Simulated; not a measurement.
Data:

Relaxed ZrSe₂ (CdI2 type):

```xyz
3
Lattice="3.7885 0.0000 0.0000 -1.8943 3.2810 0.0000 0.0000 0.0000 6.1821" Properties=species:S:1:pos:R:3 pbc="T T T"
Zr     0.0000     0.0000     0.0000
Se     0.0000     2.1873     1.5685
Se     1.8943     1.0937     4.6136
```

Scan: atom 1 (Zr, nearest neighbour Se at 2.692 Å; its periodic images, 3.8 Å or more away, move with it) is displaced along Cartesian [111], direction (0.577, 0.577, 0.577) in Cartesian axes, by s. The other atoms stay.

Level of theory: r2SCAN+rVV10 (plane waves to 500 eV, PAW, scalar-relativistic). k mesh 8×8×5 (Γ-centred), Fermi-Dirac smearing 0.05 eV. The energy includes the smearing's −TS. ZrSe2 is run without spin polarisation. ZrSe2 was relaxed with its symmetry unable to fall. ΔE is measured from the undisplaced structure.

The scan covers s from -0.540 to 0.540 Å in 11 points.

Problem. Is the energy the same for equal positive and negative displacements?

Solution. Even: the same for both signs. With its periodic images moving along, the atom's site symmetry in this cell is -3m..

Problem. What is the energy change at s = 0.540 Å?

Solution. 1282 meV/cell.

Problem. What force acts on the atom along the line at s = -0.540 Å?

Solution. 5.67 eV/Å.

Problem. What is the force constant k = d²E/ds² of this move at s = 0?

Solution. 6.36 eV/Å².

(A displaced cell: forces are minus the slopes of the energy, force constants its curvatures, and phonons follow from these.)
